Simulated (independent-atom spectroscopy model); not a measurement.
**X-ray reflectivity of CaF₂ / Si**

Calculated: specular X-ray reflectivity by Parratt recursion with Névot-Croce roughness and Henke factors; no beam divergence or background; θ is the grazing angle of incidence, not 2θ. Photon energy 6930.3 eV; layers from the top.

```
layer  density (g/cm³)  thickness (nm)  roughness of its top (nm)
 CaF₂             2.89            2.21                       0.74
   Si             2.33       substrate                       0.61
```

| θ (°) | log₁₀ R |
| --- | --- |
| 0.1 | -0.01 |
| 0.15 | -0.02 |
| 0.2 | -0.04 |
| 0.25 | -0.10 |
| 0.3 | -0.96 |
| 0.35 | -1.40 |
| 0.4 | -1.71 |
| 0.45 | -1.96 |
| 0.5 | -2.18 |
| 0.55 | -2.36 |
| 0.6 | -2.53 |
| 0.65 | -2.68 |
| 0.7 | -2.82 |
| 0.75 | -2.96 |
| 0.8 | -3.09 |
| 0.85 | -3.21 |
| 0.9 | -3.33 |
| 0.95 | -3.45 |
| 1 | -3.56 |
| 1.05 | -3.67 |
| 1.1 | -3.79 |
| 1.15 | -3.90 |
| 1.2 | -4.02 |
| 1.25 | -4.13 |
| 1.3 | -4.24 |
| 1.35 | -4.36 |
| 1.4 | -4.48 |
| 1.45 | -4.60 |
| 1.5 | -4.72 |
| 1.55 | -4.85 |
| 1.6 | -4.98 |
| 1.65 | -5.11 |
| 1.7 | -5.24 |
| 1.75 | -5.38 |
| 1.8 | -5.51 |
| 1.85 | -5.66 |
| 1.9 | -5.80 |
| 1.95 | -5.95 |
| 2 | -6.11 |
| 2.05 | -6.26 |
| 2.1 | -6.42 |
| 2.15 | -6.58 |
| 2.2 | -6.74 |
| 2.25 | -6.90 |
| 2.3 | -7.05 |
| 2.35 | -7.20 |
| 2.4 | -7.33 |
| 2.45 | -7.46 |
| 2.5 | -7.56 |
| 2.55 | -7.66 |

The reflectivity stays below one half from 0.3° on. Away from its ends the grid shows no minima deeper than 0.02 in log₁₀ R, and log₁₀ R is -7.7 at 2.55°.
